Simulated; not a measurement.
Question: Mn₃GeB (anti-perovskite, Pm-3m) is relaxed with the unnamed program at the r²SCAN level (PAW). What lattice parameters of the conventional cell result?

Answer: a = 4.106 Å.

These are the values of the symmetrised cell.

Question: Is it a metal or does it have a gap at this level?

Answer: No gap at this level.

The start of the workflow was typed in or built on a structure type; neither database checked (COD, Materials Project) lists it. Whether it is the stable phase at ambient conditions was not checked. The r²SCAN relaxation kept the symmetry of its start; whether a distortion lowers the energy is not shown. Spin order of the final state: ferromagnetic, chosen from 4 collinear starts compared on coarse meshes (ties went to the first, and starts can fall back to one state), not a proven ground state. Other orbital occupations within this spin state were not tried. Scalar-relativistic: spin–orbit coupling is off unless named, which matters more the heavier the elements.

Potentials: the earlier of the program's two PAW sets. The files were generated under PBE; for other functionals the program regenerates the frozen cores, and for LDA and PBEsol the local potential too.
